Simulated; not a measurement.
The relaxed structure here is a generated cell of TiAl: the first start was made by placing the elements on the sites of a structure type, and the end was not matched to a known phase here, so it may be hypothetical. Known forms of TiAl include space group No. 123.

One stationary structure of TiAl. Method: PBE (plane waves to 420 eV, PAW, scalar-relativistic).

```
CELL_PARAMETERS angstrom
      5.25733     0.00000     0.00000
      0.00000     4.51909     0.00000
      0.00000     0.00000     5.47662
ATOMIC_POSITIONS crystal
  Ti 0.61795 0.75000 0.12634
  Ti 0.88205 0.25000 0.62634
  Ti 0.38205 0.25000 0.87366
  Ti 0.11795 0.75000 0.37366
  Al 0.08677 0.75000 0.87228
  Al 0.41323 0.25000 0.37228
  Al 0.91323 0.25000 0.12772
  Al 0.58677 0.75000 0.62772
```

Determine the symmetry and give the standard cell with its independent sites.

Space group Pnma (No. 62); a = 5.257 Å, b = 4.519 Å, c = 5.477 Å, α = 90.00°, β = 90.00°, γ = 90.00°

```
atom  site  symmetry       x       y       z
----  ----  --------  ------  ------  ------
Ti      4c       .m.  0.1179  0.7500  0.3737
Al      4c       .m.  0.4132  0.2500  0.3723
```

Give the shortest distances between elements (the closest pairs, up to four, under 3.6 Å).

Al–Ti 2.74 Å; Al–Al 2.81 Å; Ti–Ti 2.93 Å.

* **Volume per atom**: 16.26 Å³
* **Density**: 3.82 g/cm³
* **Band gap**: no gap (metallic)
* **Density of states at the Fermi level**: about 0.67 states/eV/atom (0.05 eV Fermi–Dirac broadening, 9×10×9 k-mesh)

No spin polarisation in the result.

The run could not lose the symmetry of its start: the end is stationary, and may be a saddle point rather than a minimum.

It was reached from a disturbed copy of a P6₃/mmc (No. 194) cell, against which it lies -1.18 eV/atom.
